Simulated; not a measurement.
A starting guess for NbAlB:

```yaml
crystal:
  lattice:
    - [1.61450, -7.03570, 0.00000]
    - [1.61450, 7.03570, 0.00000]
    - [0.00000, 0.00000, 3.11910]
  atoms:
    - { symbol: Al, position: [0.69871, 0.30129, 0.25000] }
    - { symbol: Al, position: [0.30129, 0.69871, 0.75000] }
    - { symbol: B, position: [0.46636, 0.53364, 0.75000] }
    - { symbol: B, position: [0.53364, 0.46636, 0.25000] }
    - { symbol: Nb, position: [0.08953, 0.91047, 0.75000] }
    - { symbol: Nb, position: [0.91047, 0.08953, 0.25000] }
```

Problem. What pressure and largest force component does plane-wave PAW r²SCAN find here?

Solution. 14.9 GPa and 0.73 eV/Å.

Problem. Cell and atoms are relaxed under the start's symmetry. What changes?

Solution. The volume grows by 7.0 % and the energy changes by -47 meV/atom; space group Cmcm. Structure at the end of this first relaxation, on a coarse k-mesh:
```yaml
crystal:
  lattice:
    - [1.66305, -7.32079, 0.00000]
    - [1.66305, 7.32079, 0.00000]
    - [0.00000, 0.00000, 3.11264]
  atoms:
    - { symbol: Al, position: [0.70067, 0.29933, 0.25000] }
    - { symbol: Al, position: [0.29933, 0.70067, 0.75000] }
    - { symbol: B, position: [0.46977, 0.53023, 0.75000] }
    - { symbol: B, position: [0.53023, 0.46977, 0.25000] }
    - { symbol: Nb, position: [0.08850, 0.91150, 0.75000] }
    - { symbol: Nb, position: [0.91150, 0.08850, 0.25000] }
```

The start of the workflow was typed in or built on a structure type; neither database checked (COD, Materials Project) lists it. Whether it is the stable phase at ambient conditions was not checked. The cell was relaxed with r²SCAN under the symmetry of its start; whether a distortion lowers the energy is not shown. The run is not spin-polarised.

Potentials: the earlier of the program's two PAW sets. The files were generated under PBE; for other functionals the program regenerates the frozen cores, and for LDA and PBEsol the local potential too.
